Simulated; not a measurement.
ScAl3N4:
```cif
data_Al3N4Sc
_chemical_formula_sum 'Al3 N4 Sc1'
_space_group_name_H-M_alt 'P 1'
_space_group_IT_number 1
_cell_length_a 3.43558
_cell_length_b 3.43558
_cell_length_c 8.36410
_cell_angle_alpha 90.000
_cell_angle_beta 90.000
_cell_angle_gamma 120.000
loop_
_space_group_symop_operation_xyz
  'x, y, z'
loop_
_atom_site_label
_atom_site_type_symbol
_atom_site_fract_x
_atom_site_fract_y
_atom_site_fract_z
_atom_site_occupancy
Al1 Al 0.00000 0.00000 0.75950 1
Al2 Al 0.33333 0.66667 0.00000 1
N1 N 0.00000 0.00000 0.00000 1
N2 N 0.33333 0.66667 0.23775 1
Al3 Al 0.00000 0.00000 0.24050 1
Sc1 Sc 0.33333 0.66667 0.50000 1
N3 N 0.00000 0.00000 0.50000 1
N4 N 0.33333 0.66667 0.76225 1
```

Relaxed with PBEsol.

Question: Which orbitals make up the states near the band edges in PBEsol in a plane-wave PAW code?

Answer: Top 1 eV of the valence band: N 2p 89 %. Bottom 1 eV of the conduction band: Sc 3d 74 %, N 2p 11 %, outside the projected shells 8 %. Projections are on Löwdin-orthogonalised atomic valence shells; empty p or d shells of many metals are not among them.

Question: Tabulate the density of states.

Answer: States/eV per cell of 8 atoms, in 0.25 eV bins, energy from the valence-band maximum.

```csv
E (eV),total,N 2p,Sc 3d,Al 3p
-7.85,0.00,0.00,0.00,0.00
-7.60,0.00,0.00,0.00,0.00
-7.35,0.00,0.00,0.00,0.00
-7.10,0.00,0.00,0.00,0.00
-6.85,0.97,0.59,0.08,0.07
-6.60,2.10,1.27,0.17,0.15
-6.35,2.42,1.48,0.14,0.24
-6.10,3.15,1.92,0.09,0.51
-5.85,2.17,1.36,0.07,0.29
-5.60,2.42,1.55,0.08,0.29
-5.35,4.10,2.60,0.15,0.70
-5.10,2.54,1.62,0.11,0.34
-4.85,2.52,1.61,0.13,0.39
-4.60,2.53,1.64,0.12,0.48
-4.35,3.28,2.17,0.13,0.68
-4.10,3.33,2.24,0.13,0.68
-3.85,3.73,2.57,0.16,0.69
-3.60,2.74,1.95,0.13,0.42
-3.35,4.73,3.43,0.26,0.68
-3.10,3.39,2.45,0.31,0.45
-2.85,7.12,5.03,0.89,0.63
-2.60,4.73,3.44,0.56,0.40
-2.35,4.92,3.71,0.49,0.44
-2.10,5.62,4.32,0.62,0.39
-1.85,3.27,2.57,0.31,0.27
-1.60,2.94,2.50,0.15,0.15
-1.35,6.54,5.59,0.37,0.30
-1.10,5.27,4.53,0.35,0.15
-0.85,7.12,6.34,0.33,0.12
-0.60,1.95,1.78,0.06,0.04
-0.35,0.32,0.29,0.01,0.01
-0.10,0.06,0.06,0.00,0.00
0.15,0.00,0.00,0.00,0.00
0.40,0.00,0.00,0.00,0.00
0.65,0.00,0.00,0.00,0.00
0.90,0.00,0.00,0.00,0.00
1.15,0.00,0.00,0.00,0.00
1.40,0.00,0.00,0.00,0.00
1.65,0.00,0.00,0.00,0.00
1.90,0.00,0.00,0.00,0.00
2.15,0.00,0.00,0.00,0.00
2.40,0.00,0.00,0.00,0.00
2.65,0.23,0.02,0.20,0.00
2.90,0.72,0.06,0.58,0.01
3.15,1.19,0.12,0.88,0.02
3.40,1.82,0.22,1.29,0.06
3.65,2.38,0.29,1.51,0.15
3.90,2.93,0.34,1.66,0.33
4.15,3.13,0.33,1.58,0.50
4.40,3.82,0.37,1.85,0.70
4.65,5.29,0.59,2.01,1.25
4.90,2.96,0.34,0.83,0.85
5.15,3.36,0.39,0.93,0.94
5.40,3.90,0.50,1.15,1.07
5.65,3.62,0.49,1.01,1.03
5.90,2.60,0.39,0.70,0.73
6.15,2.31,0.33,0.87,0.48
6.40,4.03,0.43,1.89,0.62
6.65,4.19,0.51,1.75,0.74
6.90,2.87,0.40,1.10,0.42
7.15,3.27,0.43,1.16,0.62
7.40,4.58,0.68,1.86,0.78
```

Space group P-6m2. The start of the workflow was typed in or built on a structure type; neither database checked (COD, Materials Project) lists it. Whether it is the stable phase at ambient conditions was not checked. Symmetry was held in the PBEsol relaxation; whether a distortion lowers the energy is not shown. No spin polarisation was allowed.

Potentials: the earlier of the program's two PAW sets. The files were generated under PBE; for other functionals the program regenerates the frozen cores, and for LDA and PBEsol the local potential too.
